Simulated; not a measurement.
LiCl (rock salt, space group No. 225) at seven volumes, the unnamed program at the PBE level (PAW), scaled uniformly. One row is withheld.

```csv
V (Å³/atom),P (GPa),gap on the k-mesh (eV)
15.540,?,?
16.052,2.25,6.62
16.564,1.04,6.43
17.077,0.00,6.26
17.589,-0.88,6.10
18.101,-1.63,5.95
18.613,-2.27,5.80
```

Task: Fit the shown pressures and predict the withheld one.

Result: P = (3/2)B₀(x^(7/2) − x^(5/2))[1 + (3/4)(B′ − 4)(x − 1)] with x = (V₀/V)^(2/3). Least squares on the six rows gives V₀ = 17.078 Å³/atom, B₀ = 31.8 GPa, B′ = 4.33. At V = 15.540, x = 1.0649 and P = 3.68 GPa. The run itself gave 3.68 GPa.

Task: Do the same for the gap.

Result: A parabola in y = ln(V/V₀) gives E_g = 6.26 + (-5.6)y + (3)y² eV; at y = -0.0944 that is 6.81 eV. The run gave 6.83 eV.

Space group Fm-3m (rock salt). The PBE relaxation kept the symmetry of its start.

Potentials: the later of the program's two PAW sets.
